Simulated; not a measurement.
Here is the system:

BeSO4:
```cif
data_Be2O8S2
_chemical_formula_sum 'S2 Be2 O8'
_space_group_name_H-M_alt 'I-4'
_space_group_IT_number 82
_space_group_name_Hall 'I -4'
_cell_length_a 4.60502
_cell_length_b 4.60502
_cell_length_c 6.97788
_cell_angle_alpha 90.000
_cell_angle_beta 90.000
_cell_angle_gamma 90.000
loop_
_atom_site_label
_atom_site_type_symbol
_atom_site_symmetry_multiplicity
_atom_site_Wyckoff_symbol
_atom_site_fract_x
_atom_site_fract_y
_atom_site_fract_z
_atom_site_occupancy
S1 S 2 a 0.00000 0.00000 0.00000 1
Be1 Be 2 c 0.00000 0.50000 0.25000 1
O1 O 8 g 0.12794 0.76586 0.12001 1
```
(The calculation used a cell of 6 atoms; values per cell refer to that cell.)

This is the PBE-relaxed structure.

Task: All from the unnamed program at the PBE level (PAW), unless another level is named. Give the electron effective mass.

Result: 0.62 mₑ (isotropic).

Task: Next, the band gap?

Result: 6.90 eV (indirect).

Task: Next, the formation energy from the elements (no fitted shifts)?

Result: -1798 meV/atom.

Task: Give the weight of the valence-edge state by species (Voronoi cells).

Result: O 96 %, Be 2 %.

Task: Next, the weight of the conduction-edge state by species (Voronoi cells)?

Result: O 77 %, S 14 %, Be 9 %.

Task: Next, the valence-band maximum?

Result: at N.

The workflow started from an entry of the Crystallography Open Database (COD). Whether it is the stable phase at ambient conditions was not checked. The cell was relaxed with PBE under the symmetry of its start; whether a distortion lowers the energy is not shown. The references are the lowest solids computed at this level, not always the standard phases (solids in place of the gases).

Potentials: the later of the program's two PAW sets.
